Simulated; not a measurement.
Each is relaxed and computed with DFT-PBE with PAW potentials. Which is the only one with a gap?
(A) CaO, P4/nmm (Ca on 2c, O on 2a)
(B) Zr2C, P4/nmm (Zr on 2a, Zr on 2c, C on 2c)
(C) Ta2C, P4/nmm (Ta on 2a, Ta on 2c, C on 2c)
(D) Re2B, P4/nmm (Re on 2a, Re on 2c, B on 2c)

A, CaO, P4/nmm (Ca on 2c, O on 2a). CaO: gap 2.57 eV (indirect); Zr2C: metal; Re2B: metal; Ta2C: metal. Constructed cells (a structure type filled with these elements, in neither database checked): Zr2C, P4/nmm (Zr on 2a, Zr on 2c, C on 2c); Re2B, P4/nmm (Re on 2a, Re on 2c, B on 2c); Ta2C, P4/nmm (Ta on 2a, Ta on 2c, C on 2c). Typed or built starts, not in the databases checked: CaO, P4/nmm (Ca on 2c, O on 2a). Not the usual ambient phase: CaO, P4/nmm (Ca on 2c, O on 2a). All cells were relaxed under the symmetry of their starts (and spin orders); stability against distortions was not tested throughout. Rows with no word on spin ran without spin polarisation. Spin–orbit coupling is left out wherever it is not named.

Potentials: the earlier of the program's two PAW sets.
